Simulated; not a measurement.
A starting guess for RuW:

```xyz
4
Lattice="1.5414 -4.6870 0.0000 1.5414 4.6870 0.0000 0.0000 0.0000 3.8686" Properties=species:S:1:pos:R:3 pbc="T T T"
W      1.5414    -1.3030     0.9672
Ru     1.5414    -3.9183     0.9672
W      1.5414     1.3030     2.9015
Ru     1.5414     3.9183     2.9015
```

What pressure and largest force component does PBE (plane waves, PAW) find here?

47.2 GPa and 3.01 eV/Å.

Cell and atoms are relaxed under the start's symmetry. What changes?

The volume grows by 9.4 % and the energy changes by -510 meV/atom; space group Cmcm. Structure at the end of this first relaxation, on an 11×11×9 k-mesh:
```xyz
4
Lattice="1.4100 -4.9362 0.0000 1.4100 4.9362 0.0000 0.0000 0.0000 4.3951" Properties=species:S:1:pos:R:3 pbc="T T T"
W      1.4100    -1.5837     1.0988
Ru     1.4100    -4.0946     1.0988
W      1.4100     1.5837     3.2963
Ru     1.4100     4.0946     3.2963
```

The start of the workflow was typed in or built on a structure type; neither database checked (COD, Materials Project) lists it. Its standing as an ambient phase is unchecked. The cell was relaxed with PBE under the symmetry of its start; its stability against distortions is not shown here. No spin polarisation was allowed. Its formation energy is positive at this level, so the cell may be metastable or incomplete. Scalar-relativistic: spin–orbit coupling is off unless named, which matters more the heavier the elements.

Potentials: the earlier of the program's two PAW sets.
